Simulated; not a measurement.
BaTiO3:
```cif
data_BaO3Ti
_chemical_formula_sum 'Ba1 Ti1 O3'
_space_group_name_H-M_alt 'P 1'
_space_group_IT_number 1
_cell_length_a 3.97020
_cell_length_b 3.97020
_cell_length_c 3.97020
_cell_angle_alpha 90.000
_cell_angle_beta 90.000
_cell_angle_gamma 90.000
loop_
_space_group_symop_operation_xyz
  'x, y, z'
loop_
_atom_site_label
_atom_site_type_symbol
_atom_site_fract_x
_atom_site_fract_y
_atom_site_fract_z
_atom_site_occupancy
Ba1 Ba 0.50000 0.50000 0.50000 1
Ti1 Ti 0.00000 0.00000 0.00000 1
O1 O 0.50000 0.00000 0.00000 1
O2 O 0.00000 0.50000 0.00000 1
O3 O 0.00000 0.00000 0.50000 1
```

Relaxed with PBEsol.

Question: Decompose the optical modes at the zone centre into irreducible representations, and say which are infrared and Raman allowed.

Answer: Point group m-3m: Γ_opt = 3T1u + T2u. Infrared: T1u. Raman: none.

Question: Assign frequencies (DFPT, PBEsol (plane waves, PAW); without the LO–TO term).

Answer: T1u 189i, T1u 172, T2u 280, T1u 467 cm⁻¹.

Space group Pm-3m (cubic perovskite). This is a known high-temperature phase of the composition, computed here at zero pressure and temperature. The PBEsol relaxation kept the symmetry of its start. At this level the phase is dynamically unstable (imaginary phonons). No spin polarisation was allowed. Scalar-relativistic: spin–orbit coupling is off unless named, which matters more the heavier the elements.

Potentials: the earlier of the program's two PAW sets. The files were generated under PBE; for other functionals the program regenerates the frozen cores, and for LDA and PBEsol the local potential too.
